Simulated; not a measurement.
Question: CdTe (rock salt, Fm-3m) is relaxed with LDA in a plane-wave PAW code. What lattice parameters of the conventional cell result?

Answer: a = 5.930 Å.

Question: Is it a metal or does it have a gap at this level?

Answer: No gap at this level.

This is a known high-pressure phase of the composition, computed here at zero pressure and temperature. The LDA relaxation kept the symmetry of its start; its stability against distortions is not shown here. Spin–orbit coupling is left out wherever it is not named.

Potentials: the earlier of the program's two PAW sets. The files were generated under PBE; for other functionals the program regenerates the frozen cores, and for LDA and PBEsol the local potential too.
